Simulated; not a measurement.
**Si3B4 and its competing phases**

Computed with an electronic-structure code, DFT PBE, scalar-relativistic, plane waves, PAW. All cells share a 420 eV cutoff and Γ-centred k meshes spaced at most about 0.3 Å⁻¹ (about 0.25 or finer for metals, 2π included). No spin polarisation.

The zero of energy is the elements' standard structures at the same level; no fitted shifts are applied.

All energies are static (0 K, no zero-point motion).

The competitors are the elements and 2 reference phases of this chemical system (from databases or known types: SiB3, SiB6), relaxed at the same level; other known phases may be missing.

The candidate was reached from: 3-, 4-connected net.

Space group Fm-3m (No. 225). a = 8.782 Å, b = 8.782 Å, c = 8.782 Å, α = 90.00°, β = 90.00°, γ = 90.00°
```
atom  site  symmetry       x       y       z
  Si   24d      m.mm  0.2500  0.0000  0.7500
   B   32f       .3m  0.1064  0.3936  0.6064
```

Task: Into what would it decompose?

Result: Its formation energy is 0.751 eV/atom. The lowest competing mixture at this composition is this:

```tsv
phase	space group	source	share of atoms	ΔE_f (eV/atom)
Si	-	element	0.2381	-0.0007
SiB3	Imma (No. 74)	Materials Project	0.7619	-0.040
```

The lowest database cell of Si (-0.0007) lies slightly below the reference, hence the non-zero entry.

The mixture lies at -0.031 eV/atom, and the candidate lies 0.78 eV/atom above it. The candidate matches no cell in the subsets of the Crystallography Open Database and the Materials Project at hand. A phase this far over the hull is unlikely to be made. It holds B–B units of three or more atoms (shortest 1.87 Å).
